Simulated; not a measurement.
Zr3Ag: reading a single point

```
Ag Zr
1.0
     4.51394    0.00000    0.00000
     0.00000    4.51394    0.00000
     0.00000    0.00000    3.94056
Ag Zr
1 3
Direct
  0.00000 0.00000 0.00000
  0.50000 0.50000 0.00000
  0.00000 0.50000 0.50000
  0.50000 0.00000 0.50000
```

Level: PBE, no spin polarisation; 420 eV; 8×8×9 Γ-centred mesh; fermi-dirac occupations (width 0.0276 eV); the program, fixed geometry.

Charges: Bader charges in e: Zr +0.30 to +0.59, Ag -1.47. In the mean Zr gives up most and Ag takes most.
Stress: The pressure is 7.1 GPa (compression positive), so with the atoms held at these fractions the cell would first expand. The principal stresses 6.1, 6.1, 9.0 GPa differ, so its shape would change too.
Formation energy: 0.07 eV an atom against the elements' usual phases (free molecules for gases, crystals otherwise, with no correction for O₂ or N₂), so at this geometry it isn't bound against them. Relaxing would lower it.
Electronic structure: It is a metal, with about 5.9 states/eV a cell as the mean within 0.25 eV of the Fermi level, mostly Zr d (85 %).

Origin: a database entry at a rescaled volume. 

Timing: the run behind this (4 atoms in its input) needed 31 s (wall time) on one thread (processor not recorded). The program was a development build.
